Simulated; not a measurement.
YN in the zincblende structure, relaxed with r2SCAN, was run in a PAW code under altered settings. All numbers are computed, without spin polarisation but where a row says otherwise.

```yaml
crystal:
  lattice:
    - [0.00000, 2.63372, 2.63372]
    - [2.63372, 0.00000, 2.63372]
    - [2.63372, 2.63372, 0.00000]
  atoms:
    - { symbol: Y, position: [0.00000, 0.00000, 0.00000] }
    - { symbol: N, position: [0.25000, 0.25000, 0.25000] }
```

The base run's other keys:
```yaml
kpoints:
  mp_grid: { grid: [6, 6, 6] }
hamiltonian:
  xc: pbe
scf:
  occupations: { method: fixed }
  n_extra_bands: 4
```

It takes 6 iterations with 725 plane waves at 420 eV and 16 k points, and leaves a mean stress of +0.72 GPa. The gap over this mesh is 2.082 eV. It ran on 4 threads of Arm Neoverse V2, on a shared host.

Outcomes, with energy and stress as changes against the base:
```
                                 setting            outcome  ΔF (meV/atom)  Δ mean stress (GPa)  gap on the mesh (eV)  iterations  wall time
           scf.occupations: gaussian 0.5          converged            0.0                 0.00                 2.082           6     0.36 s
                       basis.ecutwfc: 40  converged, warned        +109377              -819.07                 1.270           7     0.18 s
magnetization.initial_magnetization: 2.0            refused              –                    –                     –           –     0.04 s
  kpoints.mp_grid.shift: [0.5, 0.5, 0.5]  converged, warned           +0.1                 0.00                 2.391           6      0.5 s
                      basis.ecutwfc: 300  converged, warned           +131                +0.37                 2.057           6     0.29 s
       scf.occupations: fermi_dirac 0.05          converged            0.0                 0.00                 2.082           6     0.36 s
              hamiltonian.dispersion: d2            refused              –                    –                     –           –     0.01 s
  scf.occupations: methfessel_paxton 0.2          converged            0.0                 0.00                 2.082           5     0.34 s
                        basis.xc_grid: 3          converged            0.0                 0.00                 2.082           6     0.39 s
                    scf.mixing.beta: 1.0          converged            0.0                 0.00                 2.082           6     0.35 s
                         scf.n_bands: 12            refused              –                    –                     –           –     0.01 s
                    hamiltonian.xc: pw91            refused              –                    –                     –           –     0.01 s
                    hamiltonian.xc: b3pw            refused              –                    –                     –           –     0.01 s
```
A dash marks a value that wasn't obtained or can't be compared. Stress is positive in compression. Its mean hides that meshes of lower symmetry stress the axes unequally. The base took 0.46 s.

- basis.ecutwfc: 40. 15 plane waves in place of 725. The free energy moves by +109377 meV an atom, the mean stress by -819.07 GPa and the gap on the mesh by -0.812 eV (to 1.270). The basis is too small: these are errors of the cutoff. Warned: cutoff below recommended, metallic iterate.
- magnetization.initial_magnetization: 2.0. It is rejected at once. Error: inconsistent input (scf.occupations.method, magnetization): a σ = 0 step fill (method: fixed, or a smearing width below the step floor) with no hard lock on the total moment puts the same N_el/2 bands in each spin channel, which gives a total moment of zero, but the starting moments sum to +2.0000 μB […]
- kpoints.mp_grid.shift: [0.5, 0.5, 0.5]. The free energy moves by +0.1 meV an atom, the mean stress by 0.00 GPa and the gap on the mesh by +0.309 eV (to 2.391). The mesh breaks the crystal's symmetry, so the stress, and any force that symmetry no longer fixes, lose it too. The gap changes mostly because other points are sampled; a mesh that misses a band edge overestimates it. Warned: symmetry narrowed by mesh.
- basis.ecutwfc: 300. 411 plane waves in place of 725. The free energy moves by +131 meV an atom, the mean stress by +0.37 GPa and the gap on the mesh by -0.025 eV (to 2.057). The basis is too small: these are errors of the cutoff. Warned: cutoff below recommended.
- hamiltonian.dispersion: d2. It is rejected at once. Error: YAML parse error: line 13 column 15: hamiltonian.dispersion: `d2` is not `none`, `rvv10`, `d3bj`, `d3bjatm`, `d4` or a map `{method: …, s8: …, a1: …, a2_bohr: …}` (numbers without units, a2 in bohr) or `{method: …, functional: …}`
- scf.n_bands: 12. The program doesn't start. Error: YAML parse error: line 16 column 3: unknown field `n_bands`, expected one of max_iter, algorithm, n_extra_bands, self_checks, convergence, lower_state_search, omitted_lower_state_checks, lower_solution_reach, mixing, occupations, eigensolver, initial_density, exx
- hamiltonian.xc: pw91. The program doesn't start. Error: YAML parse error: line 12 column 7: hamiltonian.xc: unknown variant `pw91`, expected one of […]
- hamiltonian.xc: b3pw. It is rejected at once. Error: YAML parse error: line 12 column 7: hamiltonian.xc: unknown variant `b3pw`, expected one of […]

Within 1 meV an atom, 0.1 GPa and 0.005 eV of the base stay: scf.occupations: gaussian 0.5; scf.occupations: fermi_dirac 0.05; scf.occupations: methfessel_paxton 0.2; basis.xc_grid: 3; scf.mixing.beta: 1.0.
